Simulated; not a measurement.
How far is this Sc3Ge from the hull?

Theory: DFT PBE, scalar-relativistic, plane waves, PAW. All cells share a 420 eV cutoff and Γ-centred k meshes spaced at most about 0.3 Å⁻¹ (about 0.25 or finer for metals, 2π included). No spin polarisation.

The zero of energy is the elements' standard structures at the same level; no fitted shifts are applied.

Temperature and zero-point effects are left out.

The competitors are the elements and 4 reference phases of this chemical system (from databases or known types: Sc5Ge3, Sc5Ge4, ScGe, ScGe2), relaxed at the same level; other known phases may be missing.

The candidate was reached from: a relaxed cell, shaken at random and relaxed again.

```xyz
8
Lattice="7.3836 0.0000 0.0000 0.0000 3.2200 0.0000 0.0000 0.0000 7.3294" Properties=species:S:1:pos:R:3 pbc="T T T"
Sc    1.8459    0.0000    3.9065
Sc    5.5377    0.0000    3.4229
Sc    0.2841    1.6100    1.5273
Sc    3.4077    1.6100    1.5273
Sc    7.0995    1.6100    5.8021
Sc    3.9759    1.6100    5.8021
Ge    1.8459    0.0000    6.8517
Ge    5.5377    0.0000    0.4777
```

**Question.** Into what would it decompose?

**Answer.** Its formation energy is -0.361 eV/atom. The lowest competing mixture at this composition is this:

```
 phase         space group             source  share of atoms  ΔE_f (eV/atom)
    Sc                   -            element          0.3333           0.000
Sc5Ge3  P6_3/mcm (No. 193)  Materials Project          0.6667          -0.846
```

The mixture lies at -0.564 eV/atom, and the candidate lies 0.20 eV/atom above it. The candidate matches no cell in the subsets of the Crystallography Open Database and the Materials Project at hand. The margin is far too high for a likely synthesis.
